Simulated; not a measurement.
A starting guess for Zr$_{2}$C:

```yaml
crystal:
  lattice:
    - [4.54808, 0.00000, 0.00000]
    - [0.00000, 4.54808, 0.00000]
    - [0.00000, 0.00000, 6.93967]
  atoms:
    - { symbol: Zr, position: [0.00000, 0.00000, 0.00000] }
    - { symbol: Zr, position: [0.50000, 0.50000, 0.00000] }
    - { symbol: Zr, position: [0.50000, 0.00000, 0.27000] }
    - { symbol: Zr, position: [0.00000, 0.50000, 0.73000] }
    - { symbol: C, position: [0.50000, 0.00000, 0.70000] }
    - { symbol: C, position: [0.00000, 0.50000, 0.30000] }
```

**Question.** What pressure and largest force component does PBE (plane waves, PAW) find here?

**Answer.** -13.2 GPa and 4.80 eV/Å.

**Question.** Cell and atoms are relaxed under the start's symmetry. What changes?

**Answer.** The volume shrinks by 35.3 % and the energy changes by -1698 meV/atom; space group P4/nmm. Structure at the end of this first relaxation, on a coarse k-mesh:
```yaml
crystal:
  lattice:
    - [3.64600, 0.00000, 0.00000]
    - [0.00000, 3.64600, 0.00000]
    - [0.00000, 0.00000, 6.98400]
  atoms:
    - { symbol: Zr, position: [0.00000, 0.00000, 0.00000] }
    - { symbol: Zr, position: [0.50000, 0.50000, 0.00000] }
    - { symbol: Zr, position: [0.50000, 0.00000, 0.37017] }
    - { symbol: Zr, position: [0.00000, 0.50000, 0.62983] }
    - { symbol: C, position: [0.50000, 0.00000, 0.72827] }
    - { symbol: C, position: [0.00000, 0.50000, 0.27173] }
```

The cell is a constructed one: a structure type filled with these elements; neither database checked (COD, Materials Project) lists it. Whether it is the stable phase at ambient conditions was not checked. The cell was relaxed with PBE under the symmetry of its start; whether a distortion lowers the energy is not shown. The run is not spin-polarised.

Potentials: the earlier of the program's two PAW sets.
